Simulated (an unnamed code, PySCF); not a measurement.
Q: A design asks for orbital gap 11 to 14 eV (M06-2X/def2-TZVP, PySCF); atomisation energy 350 to 510 kcal/mol (CCSD(T)/CBS(cc-pV(Q+d)Z,cc-pV(5+d)Z) + [CCSDT(Q) - CCSD(T)]/cc-pV(D+d)Z + core + X2C, the unnamed code); highest occupied level -9.5 to -6.5 eV (PBE/def2-TZVP, PySCF). Which of the computed substances qualify?

A: This is not unique; one that fits is 

```csv
substance,orbital gap,atomisation energy,highest occupied level,conditions
CClF3 (SMILES FC(F)(F)Cl),12.58 eV,435.1 kcal/mol,-8.44 eV,"gas phase, geometry r2SCAN-D4/def2-SVP; electronic, to ground-state atoms. No spin-orbit coupling; gas phase, geometry B3LYP-D3(BJ)/def2-SVP"
```

Stability and synthesis are not judged here.
